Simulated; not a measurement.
# Is this LuBe3 stable against decomposition?

Method: DFT PBE, scalar-relativistic, plane waves, PAW. Settings: cutoff 420 eV, Γ-centred meshes spaced at most about 0.3 Å⁻¹, and about 0.25 Å⁻¹ or finer for metals (2π included), Gaussian smearing. No spin polarisation.

Formation energies are uncorrected and refer to the elements' standard structures at the same level.

All energies are static (0 K, no zero-point motion).

The competitors are the elements and 1 reference phase of this chemical system (from databases or known types: LuBe13), relaxed at the same level; other known phases may be missing.

The candidate was reached from: GdMg3 type (Fm-3m).

Space group Fm-3m (No. 225). a = 5.876 Å, b = 5.876 Å, c = 5.876 Å, α = 90.00°, β = 90.00°, γ = 90.00°
```
atom  site  symmetry       x       y       z
  Lu    4a      m-3m  0.0000  0.0000  0.0000
  Be    4b      m-3m  0.5000  0.0000  0.0000
  Be    8c      -43m  0.2500  0.7500  0.7500
```

The lowest competing mixture at this composition:

```csv
phase,space group,source,share of atoms,ΔE_f (eV/atom)
Lu,-,element,0.1923,0.000
LuBe13,Fm-3c (No. 226),Materials Project,0.8077,-0.177
```

Question: What are the hull's energy here, the candidate's formation energy and its margin?

Answer: The hull lies at -0.143 eV/atom, the weighted sum of the last column. The candidate has 0.150 eV/atom, which is 0.29 eV/atom above it. The candidate matches no cell in the subsets of the Crystallography Open Database and the Materials Project at hand. A phase this far over the hull is unlikely to be made. It has the BiF3 (D0_3) type.
